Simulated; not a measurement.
Input:

Ge2BSb:
```
Ge2BSb
1.0
    1.88179     1.08645     6.58512
   -1.88179     1.08645     6.58512
    0.00000    -2.17290     6.58512
B Sb Ge
1 1 2
Cartesian
  0.00000   0.00000   0.16659
  0.00000   0.00000  17.62287
  0.00000   0.00000   9.64683
  0.00000   0.00000   7.13492
```

This is the PBEsol-relaxed structure.

Q: All from PBEsol (plane waves, PAW), unless another level is named. Estimate the electronic character.

A: metallic (no gap).

Q: Predict the formation energy from the elements (no fitted shifts).

A: 0.37 eV/atom.

Q: And the density of states at the Fermi level?

A: 0.15 states/eV per atom (mean over ±0.08 eV).

Space group R3m. The start of the workflow was typed in or built on a structure type; neither database checked (COD, Materials Project) lists it. Whether it is the stable phase at ambient conditions was not checked. Symmetry was held in the PBEsol relaxation; its stability against distortions is not shown here. The volume moved by 17 % from the start of the relaxation. Its formation energy is positive at this level, so the cell may be metastable or incomplete. The references are the lowest solids computed at this level, not always the standard phases. Scalar-relativistic: spin–orbit coupling is off unless named, which matters more the heavier the elements.

Potentials: the earlier of the program's two PAW sets. The files were generated under PBE; for other functionals the program regenerates the frozen cores, and for LDA and PBEsol the local potential too.
